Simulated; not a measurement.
An input:

Input:
```yaml
crystal:
  lattice:
    - [3.5980192927, 0.0, 0.0]
    - [0.0, 3.5980192927, 0.0]
    - [0.0, 0.0, 3.5980192927]
  atoms:
    - { symbol: Mg, position: [0.0, 0.0, 0.0] }
    - { symbol: Sc, position: [0.5, 0.5, 0.5] }
kpoints:
  mp_grid: { grid: [11, 11, 11] }
hamiltonian:
  xc: r2scan
  pseudopotentials: { kind: paw }
scf:
  occupations: { method: gaussian, width: 0.1 }
relax:
  f_tol: 0.01
  max_steps: 60
  cell: { stress_tol: 0.008 }
output: { eigenvalues: true }
```

### Question
How many symmetry operations and irreducible k-points will the run report?

### Answer
48 operations, 56 of 1331 k-points.

### Question
With a cutoff of 500 eV, how many plane waves at Γ?

### Answer
1213.

It took about 9 core-seconds (a rough figure) on shared server cores.

Space group Pm-3m (CsCl type). The first step of the workflow began from a Materials Project structure, measured or hypothetical; the Crystallography Open Database copy checked does not list it. With Mg and Sc taken as one species the cell has the higher symmetry Im-3m, so it may be an ordered model of a mixed-site phase. Whether it is the stable phase at ambient conditions was not checked. Symmetry was held in the r²SCAN relaxation; its stability against distortions is not shown here. The run is not spin-polarised.

Potentials: the later of the program's two PAW sets.

The program is a plane-wave DFT code.
